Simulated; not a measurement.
HfGe₂N₄:
```
CELL_PARAMETERS angstrom
      3.13334     0.00000     0.00000
     -1.56667     2.71355     0.00000
      0.00000     0.00000    41.00000
ATOMIC_POSITIONS crystal
  N  0.33333 0.66667 0.41288
  Ge 0.66667 0.33333 0.42630
  N  0.66667 0.33333 0.47156
  Hf 0.00000 0.00000 0.50000
  N  0.33333 0.66667 0.52844
  Ge 0.33333 0.66667 0.57370
  N  0.66667 0.33333 0.58712
```
Free-standing layer in the xy plane with vacuum along z and no interaction between images.

Relaxed with r²SCAN+D4. r²SCAN+D4 in a plane-wave PAW code gives a gap of 1.78 eV.

### Question
What gap does HSE06 give on the same cell (PAW)?

### Answer
2.47 eV, 0.69 eV more. The hybrid was solved on a coarser mesh and at special points; its gap is the smallest among all of these.

```csv
k,v1 r²SCAN+D4,c1 r²SCAN+D4,v1 HSE06,c1 HSE06
Γ,0.00,1.89,?,?
M,-0.65,1.78,-0.71,2.47
K,-1.23,4.65,?,?
```

### Question
Top valence (v1) and lowest conduction level (c1) in eV from each method's valence maximum (which need not be a listed point): supply the withheld HSE06 values.

### Answer

- Γ, v1 HSE06: 0.00
- Γ, c1 HSE06: 2.78
- K, v1 HSE06: -1.39
- K, c1 HSE06: 5.50

Cost on shared cores: the r²SCAN+D4 run (SCF on a 12×12×1 mesh, then bands and DOS) around 2.5 core-minutes (rough), the HSE06 run (SCF on 9×9×1, then a few points) around 10 core-minutes (rough); the tasks are unlike.

Space group P-3m1 (MA2Z4 (octahedral core, outer Z over the far inner Z)-type). The layer was typed in or built on a layer type; whether it exists free-standing was not checked. Symmetry was held in the r²SCAN+D4 relaxation; its stability against distortions is not shown here. The run is not spin-polarised. Scalar-relativistic: spin–orbit coupling is off unless named, which matters more the heavier the elements.

Potentials: the later of the program's two PAW sets.
